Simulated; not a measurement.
The relaxed structure here is a generated cell of NbAs: the first start was made by placing the elements on the sites of a structure type, and the end was not matched to a known phase here, so it may be hypothetical.

One stationary structure of NbAs. These are PBEsol (plane waves to 420 eV, PAW, scalar-relativistic) values and carry that method's errors.

```cif
data_As4Nb4
_chemical_formula_sum 'As4 Nb4'
_space_group_name_H-M_alt 'P 1'
_space_group_IT_number 1
_cell_length_a 7.49859
_cell_length_b 3.53029
_cell_length_c 6.43973
_cell_angle_alpha 90.000
_cell_angle_beta 90.000
_cell_angle_gamma 90.000
loop_
_space_group_symop_operation_xyz
  'x, y, z'
loop_
_atom_site_label
_atom_site_type_symbol
_atom_site_fract_x
_atom_site_fract_y
_atom_site_fract_z
_atom_site_occupancy
As1 As 0.00000 0.50000 0.00000 1
As2 As 0.50000 0.50000 0.00000 1
As3 As 0.25000 0.00000 0.59240 1
As4 As 0.75000 0.00000 0.40760 1
Nb1 Nb 0.05991 0.00000 0.26471 1
Nb2 Nb 0.44009 0.00000 0.26471 1
Nb3 Nb 0.94009 0.00000 0.73529 1
Nb4 Nb 0.55991 0.00000 0.73529 1
```

Task: Find the space group and the Wyckoff positions (tolerance 0.01 Å).

Result: Space group Pmma (No. 51); a = 7.4986 Å, b = 3.5303 Å, c = 6.4397 Å, α = β = γ = 90.00°

```
atom  site  symmetry       x       y       z
----  ----  --------  ------  ------  ------
As      2b     .2/m.  0.0000  0.5000  0.0000
As      2e       mm2  0.2500  0.0000  0.5924
Nb      4i       .m.  0.0599  0.0000  0.2647
```

Task: Give the shortest distances between elements (the closest pairs, up to four, under 3.6 Å).

Result: As–Nb 2.49 Å; Nb–Nb 2.85 Å; As–As 3.53 Å.

```json
{
  "volume_per_atom": "21.31 Å³",
  "band_gap": "zero (metallic)",
  "Density of states at the Fermi level": "about 0.78 states/eV/atom (0.05 eV Fermi–Dirac broadening, 6×13×7 k-mesh)"
}
```

No spin polarisation in the result.

The run could not lose the symmetry of its start, so the end can be a saddle point.

It was reached from a disturbed copy of a P4₂/mmc (No. 131) cell, against which it lies -0.06 eV/atom.
